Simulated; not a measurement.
Regular-solution view of (N,As) in the structure of TaN

Method: DFT PBE, scalar-relativistic, plane waves, PAW. Settings: 420 eV cutoff, 8×8×6 k-mesh, Gaussian smearing of 0.10 eV, no spin polarisation.

The relaxed crystal:

```xyz
8
Lattice="1.4751 -2.5549 2.8978 -1.4751 2.5549 2.8978 -4.4253 -2.5549 0.0000" Properties=species:S:1:pos:R:3 pbc="T T T"
Ta   -1.4751   -0.8516    4.3467
Ta   -1.4751   -0.8516    1.4489
Ta   -4.4253   -0.8516    1.4489
Ta   -2.9502   -3.4066    1.4489
N     0.0000    0.0000    2.8978
N     0.0000    0.0000    0.0000
N    -1.4751   -2.5549    2.8978
N    -2.9502    0.0000    2.8978
```

As takes some of the 4 N sites (atoms counted from 1 above); cell and atoms relax within the symmetry of each ordered start. Mixing energies are taken at zero smearing, per mixed site, over the two end members in this structure (P-6m2 (187); 10.92 and 17.59 Å³/atom), which needn't be the usual structure of either.

Spin-orbit coupling is left out, which matters for the bands and energies of heavy elements.

The lowest cell of each fraction:

| x(As) | sites with As | ΔH (meV/site) |
| --- | --- | --- |
| 0.250 | 5 | 793.9 |
| 0.500 | 7 8 | 619.5 |
| 0.750 | 5 6 7 | 613.3 |

Problem. Read these as a regular solution, ΔH = Ω x(1 − x). What Ω does each fraction give, and does one Ω describe them?

Solution.
```tsv
x(As)	x(1 − x)	Ω (meV)	ideal entropy (k_B/site)
0.250	0.1875	4234	0.562
0.500	0.2500	2478	0.693
0.750	0.1875	3271	0.562
```

A least-squares fit gives Ω = 3153 meV. The values spread by 1756 meV, so the parabola is a rough summary: ordered cells differ in their arrangement as well as their fraction, and the curve can be lopsided.

Problem. What does that say about mixing at finite temperature?

Solution. Ω > 0 means a miscibility gap at low temperature. With ideal entropy the free energy Ωx(1 − x) + k_BT[x ln x + (1 − x) ln(1 − x)] loses its double well at T_c = Ω/2k_B = 18290 K. At 1000 K the spinodal, x(1 − x) = k_BT/2Ω, lies at x = 0.01 and 0.99. The end members differ by 17.2 % in mean lattice spacing, so strain energy is a likely large part of Ω. A T_c this high lies beyond the melting point of nearly every solid, so on this estimate the solids dissolve only a limited amount of each other. The estimate takes small ordered cells for a random alloy and leaves out vibrations, short-range order, melting and other structures, so it gives a scale, not a phase diagram.

Cost: 6 runs of about 17 core-minutes in all, on Intel Xeon 6975P-C (Granite Rapids) (shared hosts).